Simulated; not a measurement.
Rigid (001) slab of ZrS₂, space group P-3m1 (No. 164):

```yaml
crystal:
  lattice:
    - [3.63502, 0.00000, 0.00000]
    - [-1.81751, 3.14802, 0.00000]
    - [0.00000, 0.00000, 25.64415]
  atoms:
    - { symbol: S, position: [0.66667, 0.33333, 0.33146] }
    - { symbol: Zr, position: [0.00000, 0.00000, 0.38842] }
    - { symbol: S, position: [0.33333, 0.66667, 0.44538] }
    - { symbol: S, position: [0.66667, 0.33333, 0.55602] }
    - { symbol: Zr, position: [0.00000, 0.00000, 0.61304] }
    - { symbol: S, position: [0.33333, 0.66667, 0.67024] }
```

These are results of DFT PBE+D3(BJ), scalar-relativistic, plane waves, PAW, not measurements. Cutoff 420 eV; k points 9×9×1 on the computed 7-atom cell (Γ-centred); Gaussian smearing, width 0.05 eV; collinear spin from starting moments 0 0 0 0 0 0 1 μB. A dipole correction removes the field between periodic images along c.

An adatom of B is held over the places (i/4, j/4) of the 1×1 surface cell, counted from the highest atom (S), and only its height relaxes; one adatom per 11.4 Å². This grid misses the threefold hollows of the hexagonal cell, which often bind best.

Question: What is the energy landscape, counted from the lowest point of this grid?

Answer: Energies in eV:

```csv
i,j=0,j=1,j=2,j=3
0,0.24,0.24,0.00,0.24
1,0.24,0.24,0.15,0.15
2,0.00,0.14,0.00,0.15
3,0.24,0.14,0.14,0.24
```

Heights over the highest slab atom in Å:

```
i j=0   j=1   j=2   j=3
0  1.90  1.63  0.51  1.63
1  1.63  1.63  1.00  1.00
2  0.51  1.06  0.51  1.00
3  1.63  1.06  1.06  1.63
```

Wall-clock times, where recorded: PBE+D3(BJ) cell relaxation (3 atoms), 31 s on one thread; PBE+D3(BJ) relaxation (6 runs, 6 to 7 atoms), 48 s to 5.2 min each on 1 to 2 threads. They ran on various AMD EPYC and Intel Xeon processors. Launch command of the longest: `dft run input.yaml --threads 2 --pin off --max-ram 5120MiB --backend cpu --events-out ev --progress --plain --runs-dir out`. Each time covers all that its run computed. The hosts were shared, so the times are rough. The program was a development build.
